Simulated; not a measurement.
A relaxed structure of InSb. Space group Fm-3m (No. 225), rock salt type. Calculation: PBEsol (plane waves to 420 eV, PAW, scalar-relativistic).

Space group Fm-3m (No. 225); a = b = c = 6.0349 Å, α = β = γ = 90.00°

```json
[
 {"atom": "In", "site": "4b", "symmetry": "m-3m", "x": "0.5000", "y": "0.5000", "z": "0.5000"},
 {"atom": "Sb", "site": "4a", "symmetry": "m-3m", "x": "0.0000", "y": "0.0000", "z": "0.0000"}
]
```
(The calculation used a cell of 2 atoms; values per cell refer to that cell.)

- Volume per atom = 27.47 Å³
- Band gap = zero (metallic)
- Density of states at the Fermi level = about 0.66 states/eV/atom (0.05 eV Fermi–Dirac broadening, 13×13×13 k-mesh)
- Shortest distances = In–Sb 3.02 Å
- k-mesh = 13×13×13

Band energies at high-symmetry points (eV from the Fermi level; labels of this space group; no spin-orbit coupling), from −5 eV up to 2.2 eV:

```tsv
point	energies
Γ	-0.15 -0.04 -0.04 -0.04
X	-4.69 -3.31 -2.24 -2.24
U	-4.17 -1.61 -0.43
K	-4.17 -1.61 -0.43
L	0.38 0.38
W	-3.72 -3.72 2.10
```

No spin polarisation in the result.

The run could not lose the symmetry of its start; a randomly shaken copy of 4 atoms returns to this structure.

The first start was generated by a random draw of sites in a space group. Materials Project lists a structure of InSb in the same space group, Fm-3m (No. 225); the sites were not compared with it, nor with measured phases. Known forms of InSb include space group No. 216.
